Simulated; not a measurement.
## Relaxing CmSi₂ in the MoSi2-type structure

Method: PBE+U (U_eff = 4 eV on Cm 5f), scalar-relativistic; collinear spin; PAW, 420 eV, Γ-centred 12×12×12 mesh, 0.05 eV Gaussian smearing. The datasets are the program's generated set soft_2.

The start was a prototype's sites filled with these elements. The Crystallography Open Database lists the compound in space group I41/amd, so this is a trial structure.

Starting cell:

```
Cm Si
1.0
    -1.89378    1.89378    4.63510
     1.89378   -1.89378    4.63510
     1.89378    1.89378   -4.63510
Cm Si
1 2
Cartesian
  0.0000 0.0000 0.0000
  0.0000 0.0000 3.1083
  0.0000 0.0000 6.1619
```

Moments typed, the run going on from the state of an earlier one (μB, in the order of the atoms): 7.0, 0.0, 0.0.

The first steps of the search for zero pressure:

| run | level | k-mesh | kind | V (Å³/atom) | P (GPa) | gap on the mesh (eV) | largest moment (μB) |
| --- | --- | --- | --- | --- | --- | --- | --- |
| 1 | PBE+U | 8×8×8 | fixed cell | 22.16 | -3.0 | metal | 7.14 |

(1) At which volume does PBE+U reach zero pressure?

Answer:

(1) About 19.9 Å³/atom, about 10 % under the start.

The steps that followed:

| run | level | k-mesh | kind | V (Å³/atom) | P (GPa) | E − E(final) (meV/atom) | gap on the mesh (eV) | largest moment (μB) |
| --- | --- | --- | --- | --- | --- | --- | --- | --- |
| 2 | PBE+U | 8×8×8 | shape and atoms relaxed, volume fixed | 22.16 | -7.1 | – | metal | 7.07 |
| 3 | PBE+U | 8×8×8 | shape and atoms relaxed, volume fixed | 21.12 | -4.4 | – | metal | 7.06 |
| 4 | PBE+U | 8×8×8 | shape and atoms relaxed, volume fixed | 20.06 | -0.7 | – | metal | 7.04 |
| 5 | PBE+U | 8×8×8 | shape and atoms relaxed, volume fixed | 19.88 | 0.0 | – | metal | 7.03 |
| 6 | PBE+U | 12×12×12 | shape and atoms relaxed, volume fixed | 19.88 | -0.1 | 0.0 | metal | 7.05 |

The final structure (symmetry read at 0.01 Å). It takes space group I4/mmm (No. 139, tetragonal). The conventional cell has a = 3.409 Å, b = 3.409 Å, c = 10.266 Å, α = 90.00°, β = 90.00°, γ = 90.00°. Around Cm (site symmetry 4/mmm) lie 10 Si at 3.03 to 3.20 Å and 4 Cm at 3.41 Å. Si (site symmetry 4mm) is surrounded by 4 Si at 2.58 Å. (Shells end 15 % past the nearest neighbour.)

Of 6 converged starts of the open shells, 6 reached the lowest state found. Among 6 magnetic starts the lowest energy, to 0.5 meV/atom, came from: ferromagnetic; small parallel starting moments. The next state (antiferromagnetic, doubled cell, propagation vector (1/2, 1/2, 1/2)) lies 2.5 meV/atom higher. At the final geometry the gap, band path included, is zero (metallic) and the site spin moments are Cm 7.05 μB. The equation of state gives B0 = 83 GPa and B0′ = 4.6. The runs in the table took roughly 5 core-minutes.

Spin–orbit coupling, which matters for such heavy elements, is left out. The run wasn't fully tested for a lower electronic state. Site moments are of spin, integrated over atomic spheres. A displaced or strained copy of the relaxed cell lay 0.8 meV/atom lower, so on this mesh the structure isn't a minimum; in a metal a finer mesh can change so small a difference.
